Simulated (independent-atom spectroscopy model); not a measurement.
Al₃NiMo₁₂: ion backscattering

Material: Al₃NiMo₁₂, density 8.734 g/cm³ (from a DFT-relaxed cell). Calculated for a thin film: kinematic factor at the mean atomic weight, Rutherford cross section in the laboratory frame with L'Ecuyer screening, area = atoms × cross section. Energy loss, isotope splitting and nuclear resonances are left out, resolution is ideal, and atoms about as light as the ion give no peak.

Conditions: 2 MeV ⁴He ions, scattering angle 150°.

```tsv
energy (keV)	assignment	relative intensity	kinematic factor	cross section (b/sr)
1145	Al	2.3	0.5724	0.242
1550	Ni	3.7	0.7750	1.15
1711	Mo	100.0	0.8557	2.60
```

Q: How do the shares of the listed intensity compare with the atomic fractions?

A: Mo: 94.3 % of the intensity, 75.0 % of the atoms; Ni: 3.5 % of the intensity, 6.2 % of the atoms; Al: 2.2 % of the intensity, 18.8 % of the atoms. The Rutherford cross section grows roughly as Z².
